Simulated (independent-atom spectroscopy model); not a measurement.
X-ray reflectivity of LiNbO₃ / Sn / La / CoSi₂ / InP

Model calculation of the specular X-ray reflectivity by Parratt recursion with Névot-Croce roughness and Henke factors; no beam divergence or background; θ is the grazing angle of incidence, not 2θ. Photon energy 10000 eV; layers from the top.

```tsv
layer	density (g/cm³)	thickness (nm)	roughness of its top (nm)
LiNbO₃	4.13	6.69	0.75
Sn	6.71	31.4	0.25
La	5.75	22.4	0.24
CoSi₂	4.29	13.1	0.34
InP	4.81	substrate	0.28
```

(θ (°), log₁₀ R): (0.060, -0.01), (0.070, -0.01), (0.080, -0.01), (0.090, -0.01), (0.100, -0.01), (0.110, -0.01), (0.120, -0.02), (0.130, -0.02), (0.140, -0.02), (0.150, -0.02), (0.160, -0.02), (0.170, -0.03), (0.180, -0.03), (0.190, -0.04), (0.200, -0.04), (0.210, -0.05), (0.220, -0.06), (0.230, -0.07), (0.240, -0.09), (0.250, -0.12), (0.260, -0.16), (0.270, -0.27), (0.280, -0.49), (0.290, -0.92), (0.300, -1.25), (0.310, -1.34), (0.320, -1.68), (0.330, -2.43), (0.340, -3.13), (0.350, -2.83), (0.360, -2.86), (0.370, -3.12), (0.380, -3.69), (0.390, -3.13), (0.400, -2.49), (0.410, -2.22), (0.420, -2.19), (0.430, -2.37), (0.440, -2.65), (0.450, -2.58)

The reflectivity stays below one half from 0.28° on. Away from its ends the grid shows 3 minima deeper than 0.02 in log₁₀ R, and log₁₀ R is -2.6 at 0.45°.
